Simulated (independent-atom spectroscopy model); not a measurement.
## X-ray reflectivity of LiNbO₃ / TiN / TiO₂ / PbS / Si

Calculated: specular X-ray reflectivity by Parratt recursion with Névot-Croce roughness and Henke factors; no beam divergence or background; θ is the grazing angle of incidence, not 2θ. Photon energy 17479.3 eV; layers from the top.

```csv
layer,density (g/cm³),thickness (nm),roughness of its top (nm)
LiNbO₃,4.47,14.8,0.58
TiN,4.87,5.61,0.51
TiO₂,4.15,6.98,0.17
PbS,7.47,33.6,0.56
Si,2.33,substrate,0.21
```

(θ (°), log₁₀ R): (0.060, 0.00), (0.070, -0.01), (0.080, -0.01), (0.090, -0.01), (0.100, -0.01), (0.110, -0.01), (0.120, -0.02), (0.130, -0.03), (0.140, -0.10), (0.150, -0.90), (0.160, -0.43), (0.170, -1.30), (0.180, -2.09), (0.190, -0.99), (0.200, -1.17), (0.210, -1.18), (0.220, -1.43), (0.230, -3.38), (0.240, -2.58), (0.250, -2.56), (0.260, -1.74), (0.270, -1.86), (0.280, -2.80), (0.290, -2.34), (0.300, -2.74), (0.310, -2.86), (0.320, -2.17), (0.330, -2.44), (0.340, -3.29), (0.350, -2.69), (0.360, -3.18), (0.370, -3.23), (0.380, -2.60), (0.390, -2.91), (0.400, -3.36), (0.410, -2.78), (0.420, -3.05), (0.430, -4.18), (0.440, -3.06), (0.450, -3.22)

The reflectivity stays below one half from 0.15° on. Away from its ends the grid shows 9 minima deeper than 0.02 in log₁₀ R, and log₁₀ R is -3.2 at 0.45°. Above the critical angle this step would barely resolve the fastest fringes.
